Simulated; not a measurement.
# Collinear states of CrPd3

Level of theory: DFT r2SCAN, scalar-relativistic, plane waves, PAW.

```xyz
4
Lattice="3.8909 0.0000 0.0000 0.0000 3.8909 0.0000 0.0000 0.0000 3.8909" Properties=species:S:1:pos:R:3 pbc="T T T"
Cr    0.0000    0.0000    0.0000
Pd    0.0000    1.9454    1.9454
Pd    1.9454    0.0000    1.9454
Pd    1.9454    1.9454    0.0000
```

* plane-wave cutoff: 500 eV
* Γ-centred k-mesh: 12×12×12
* occupation rule: Gaussian smearing, 0.1 eV
* list of starting moments (μB, in atom order): 3 0 0 0
* check for lower electronic states after the SCF: off

All runs keep this geometry, which stands near equilibrium for the lowest state (largest force there 0.000 eV/Å, pressure 0.1 GPa) and needn't be a stable compound; relaxing each order would shift the differences by some 20 meV/atom, going by the pressures and a bulk modulus of about 150 GPa. r2SCAN tends to overstate moments in metals, so a weak moment here may be absent in the real material. Site moments are spin moments in atom-centred spheres that scale with the neighbour distance. The states are those that the runs reached from these starts; a lower one can exist. No antiferromagnetic start is among these.

```json
{"start": "no spin", "ends": "non-magnetic", "energy above lowest (meV/atom)": "412", "site moments (μB)": "none over 0.05", "gap on mesh (eV)": "metal", "P (GPa)": "-8.4"}
{"start": "ferromagnetic", "ends": "ferromagnetic", "energy above lowest (meV/atom)": "0.00", "site moments (μB)": "Cr +3.32, Pd -0.12 (×3)", "gap on mesh (eV)": "metal", "P (GPa)": "0.1"}
```

Cost: 2 runs of about 2.2 core-minutes in all, on Arm Neoverse V2 (shared hosts).